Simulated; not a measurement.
Input:

Input:
```yaml
crystal:
  lattice:
    - [1.9604631031, 1.1318739003, 6.3917550987]
    - [-1.9604631031, 1.1318739003, 6.3917550987]
    - [0.0, -2.2637478006, 6.3917550987]
  atoms:
    - { symbol: Si, position: [0.9388532648, 0.9388532648, 0.9388532648] }
    - { symbol: Si, position: [0.0611467352, 0.0611467352, 0.0611467352] }
    - { symbol: Ge, position: [0.4359271046, 0.4359271046, 0.4359271046] }
    - { symbol: Ge, position: [0.5640728954, 0.5640728954, 0.5640728954] }
kpoints:
  mp_grid: { grid: [7, 7, 7] }
basis: { xc_grid: 2 }
hamiltonian:
  xc: pbesol
  pseudopotentials: { paw: { folder: ./paw }, kind: paw }
scf:
  occupations: { method: fixed }
output:
  optics: { e_range: [0.0, 15.0], de: 0.05, sigma: 0.1, bands: { spectra_wanted_up_to: 12 eV } }
```

Output (shortened):

```
basis.fft_grid_basis auto: the FFT boxes are laid along the combinations [[1, 0, -1], [0, 1, -1], [0, 0, 1]] of the cell's own vectors, 3.921, 3.921 and 6.781 …
output.optics: the spectra are integrated over the Brillouin zone by k·p interpolation around the k-points, where levels, occupations, output.optics.sigma and …
Pseudopotential: Si, paw, valence charge 4
Pseudopotential: Ge, paw, valence charge 14
Functional definition: PBEsol
Crystal: 4 atoms, lattice volume = 85.100 Å³
Basis set: ecut = 420 eV, 1701 PW (Γ), FFT grids on a1−a3, a2−a3, a3, exchange–correlation on 54×54×96 points (8 copies of the dense FFT grid, shifted against one another)
Bands: 22, of which v1, the nominal top of the filled ones, is band 18 counted from 1 (17 counted from 0)
Symmetry: 12 space group operations
Space group: R-3m (ITA 166), of the structure as read, at distance tolerance 4.4e-5 Å
k-points: 44 of 343
SCF iter   1: F=—  HF=-9750.230014 eV  |F-HF|=—  |Δ(HF+E_count)|=         —  Δρ=4.14e-2  dr2=1.29e0  ethr=3.10e-3  ⟨swp⟩=4.9  Hψ=4120  notcnv=0  defer=83
preconditioner: auto → Resta (q_TF=auto, 2.364 Å⁻¹)
SCF iter   2: F=—  HF=-9750.018184 eV  |F-HF|=—  |Δ(HF+E_count)|=   2.12e-1  Δρ=2.31e-2  dr2=3.91e-1  ethr=3.10e-3  ⟨swp⟩=2.0  Hψ=1404  notcnv=0  defer=87
SCF iter   3: F=—  HF=-9749.945544 eV  |F-HF|=—  |Δ(HF+E_count)|=   7.26e-2  Δρ=3.44e-3  dr2=2.84e-2  ethr=1.09e-3  ⟨swp⟩=2.4  Hψ=1338  notcnv=0  defer=87
SCF iter   4: F=—  HF=-9749.935691 eV  |F-HF|=—  |Δ(HF+E_count)|=   9.85e-3  Δρ=1.31e-3  dr2=1.16e-3  ethr=7.88e-5  ⟨swp⟩=2.8  Hψ=1897  notcnv=0  defer=88
SCF iter   5: F=—  HF=-9749.936207 eV  |F-HF|=—  |Δ(HF+E_count)|=   5.16e-4  Δρ=5.50e-4  dr2=2.35e-4  ethr=3.22e-6  ⟨swp⟩=2.0  Hψ=1864  notcnv=0  defer=88
SCF iter   6: F=—  HF=-9749.936471 eV  |F-HF|=—  |Δ(HF+E_count)|=   2.63e-4  Δρ=8.56e-5  dr2=9.25e-6  ethr=6.53e-7  ⟨swp⟩=3.0  Hψ=1843  notcnv=0  defer=88
SCF iter   7: F=—  HF=-9749.936485 eV  |F-HF|=—  |Δ(HF+E_count)|=   1.43e-5  Δρ=2.07e-5  dr2=2.17e-7  ethr=2.57e-8  ⟨swp⟩=2.0  Hψ=1320  notcnv=0  defer=21
SCF iter   8: F=—  HF=-9749.936485 eV  |F-HF|=—  |Δ(HF+E_count)|=   4.19e-7  Δρ=2.62e-6  dr2=4.17e-9  ethr=6.04e-10  ⟨swp⟩=2.0  Hψ=1318  notcnv=0  defer=1
SCF iter  10: F=-9749.936485 eV  HF=-9749.936485 eV  |F-HF|=0.00e0  |Δ(HF+E_count)|=  9.28e-11  Δρ=5.65e-8  dr2=4.97e-12  ethr=1.00e-12  ⟨swp⟩=5.6  Hψ=4096  notcnv=0
SCF 1 converged in 10 iterations: F = -9749.936485 eV  dr2 = 4.97e-12
NSCF: frozen V_eff on 44 k-points
Optics k sum: 0 of 44 k-points
Optics k sum: 3 of 44 k-points
Optics k sum: 5 of 44 k-points
Optics k sum: 7 of 44 k-points
Optics k sum: 9 of 44 k-points
Optics k sum: 11 of 44 k-points
Optics k sum: 14 of 44 k-points
Optics k sum: 16 of 44 k-points
Optics k sum: 18 of 44 k-points
Optics k sum: 20 of 44 k-points
Optics k sum: 22 of 44 k-points
Optics k sum: 25 of 44 k-points
Optics k sum: 27 of 44 k-points
Optics k sum: 29 of 44 k-points
Optics k sum: 31 of 44 k-points
Optics k sum: 33 of 44 k-points
Optics k sum: 36 of 44 k-points
Optics k sum: 38 of 44 k-points
Optics k sum: 40 of 44 k-points
Optics k sum: 42 of 44 k-points
Optics k sum: 44 of 44 k-points
Optics k sum: 0 of 44 k-points
Optics k sum: 3 of 44 k-points
Optics k sum: 5 of 44 k-points
Optics k sum: 7 of 44 k-points
Optics k sum: 9 of 44 k-points
Optics k sum: 11 of 44 k-points
Optics k sum: 14 of 44 k-points
Optics k sum: 16 of 44 k-points
Optics k sum: 18 of 44 k-points
Optics k sum: 20 of 44 k-points
Optics k sum: 22 of 44 k-points
Optics k sum: 25 of 44 k-points
Optics k sum: 27 of 44 k-points
Optics k sum: 29 of 44 k-points
Optics k sum: 31 of 44 k-points
Optics k sum: 33 of 44 k-points
Optics k sum: 36 of 44 k-points
Optics k sum: 38 of 44 k-points
Optics k sum: 40 of 44 k-points
Optics k sum: 42 of 44 k-points
Optics k sum: 44 of 44 k-points
NSCF: frozen V_eff on 1 k-points
NSCF: frozen V_eff on 1 k-points
NSCF: frozen V_eff on 1 k-points
NSCF: frozen V_eff on 1 k-points
NSCF: frozen V_eff on 1 k-points
NSCF: frozen V_eff on 1 k-points
output.optics: what the bands over the 43 summed would add to eps1, eps2 and the energy-loss function is held between a lower and an upper bound (7 Lanczos …
SCF converged after 10 iterations
Free energy (F): -9749.936485 eV
Harris-Foulkes:  -9749.936485 eV  (|F-HF|=0.00e0)
Internal energy: -9749.936485 eV  (E = F + TS)
E sigma→0 (E₀):  -9749.936485 eV
Fermi energy:    7.370417 eV
--- Per-component energies (eV) ---
  E_band       = -308.324093
  E_kinetic    = 266.770168
  E_local      = -5009.732017  (includes V_loc(G=0)·N_el)
  E_nonlocal   = 485.375731
  E_hartree    = 2381.750403
  E_xc         = -253.840536
  E_vxc        = -225.756601  (∫ρ·V_xc dr)
  E_paw        = -4941.274382  (= ΣΔE_a)
  E_vpaw       = -588.482349  (= ΣTr[D̂ρ^β])
  E_aug_tail   = 0.000127  (compensation charges beyond the density's cutoff)
  E_ewald      = -2680.884976
  E_core_change = 1.898997  (= ΣΔE_core)
  E_smearing   =  0.000000  (= −TS)
  E_closure    = 0.000000  (closes the sum)
  Σ components = -9749.936485   (vs F -9749.936485, Δ=0.00e0)
  [band-id]    e_kinetic+e_local+e_nonlocal+2·e_hartree+e_vxc+e_vpaw+e_augmentation_tail = -308.324134   (vs E_band -308.324093, Δ=-4.09e-5)
--- Band table (eV; the first three rows and the last of 44) ---
  k-point 0: bands = ["-17.1483", "-17.0590", "-17.0590", "-17.0223", "-17.0223", "-17.0064", "-17.0064", "-16.9678", "-16.9678", "-16.9252", "-5.0452", "-2.8338", "0.1060", "6.0576", "6.0576", "7.3242", "7.3704", "7.3704", "8.2484", "9.0101", "9.8760", "9.8760"]
  k-point 1: bands = ["-17.1475", "-17.0600", "-17.0591", "-17.0227", "-17.0206", "-17.0066", "-17.0048", "-16.9683", "-16.9679", "-16.9239", "-4.8100", "-2.6359", "0.2202", "4.4998", "5.4776", "5.7507", "6.6973", "6.8508", "9.2201", "9.6267", "9.9516", "10.7740"]
  k-point 2: bands = ["-17.1455", "-17.0623", "-17.0593", "-17.0234", "-17.0167", "-17.0072", "-17.0013", "-16.9693", "-16.9681", "-16.9211", "-4.1224", "-2.1084", "0.2295", "2.9960", "3.2008", "5.2543", "5.6610", "5.7740", "8.9472", "9.3215", "10.7346", "12.0716"]
  k-point 43: bands = ["-17.1472", "-17.0600", "-17.0593", "-17.0229", "-17.0208", "-17.0066", "-17.0049", "-16.9680", "-16.9675", "-16.9242", "-4.1468", "-3.9417", "2.6215", "3.3626", "4.7943", "5.6514", "5.7669", "6.6210", "9.2809", "9.7335", "10.6576", "10.9782"]
```

Cost: around 100 core-seconds (rough) on shared cores.

The start of the workflow was typed in or built on a structure type; neither database checked (COD, Materials Project) lists it. Whether it is the stable phase at ambient conditions was not checked. Symmetry was held in the PBEsol relaxation; of distortions, only those at the zone centre were tested. Spin–orbit coupling is left out wherever it is not named.

Potentials: the earlier of the program's two PAW sets. The files were generated under PBE; for other functionals the program regenerates the frozen cores, and for LDA and PBEsol the local potential too.

The program is a plane-wave DFT code.
